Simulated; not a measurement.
BN (zinc blende, F-43m) at seven volumes, the unnamed program at the HSE06 level (PAW), scaled uniformly. One row is withheld.

```json
[
 {"V (Å³/atom)": "5.291", "P (GPa)": "45.13", "gap on the k-mesh (eV)": "5.93"},
 {"V (Å³/atom)": "5.465", "P (GPa)": "27.94", "gap on the k-mesh (eV)": "5.89"},
 {"V (Å³/atom)": "5.639", "P (GPa)": "13.00", "gap on the k-mesh (eV)": "5.85"},
 {"V (Å³/atom)": "5.814", "P (GPa)": "0.00", "gap on the k-mesh (eV)": "5.81"},
 {"V (Å³/atom)": "5.988", "P (GPa)": "?", "gap on the k-mesh (eV)": "?"},
 {"V (Å³/atom)": "6.163", "P (GPa)": "-21.19", "gap on the k-mesh (eV)": "5.73"},
 {"V (Å³/atom)": "6.337", "P (GPa)": "-29.76", "gap on the k-mesh (eV)": "5.69"}
]
```

Fit the shown pressures and predict the withheld one.

P = (3/2)B₀(x^(7/2) − x^(5/2))[1 + (3/4)(B′ − 4)(x − 1)] with x = (V₀/V)^(2/3). Least squares on the six rows gives V₀ = 5.814 Å³/atom, B₀ = 404 GPa, B′ = 3.63. At V = 5.988, x = 0.9805 and P = -11.29 GPa. The run itself gave -11.32 GPa.

Do the same for the gap.

A parabola in y = ln(V/V₀) gives E_g = 5.81 + (-1.3)y + (-1)y² eV; at y = 0.0295 that is 5.77 eV. The run gave 5.77 eV.

The cell was relaxed with HSE06 under the symmetry of its start.

Potentials: the later of the program's two PAW sets.
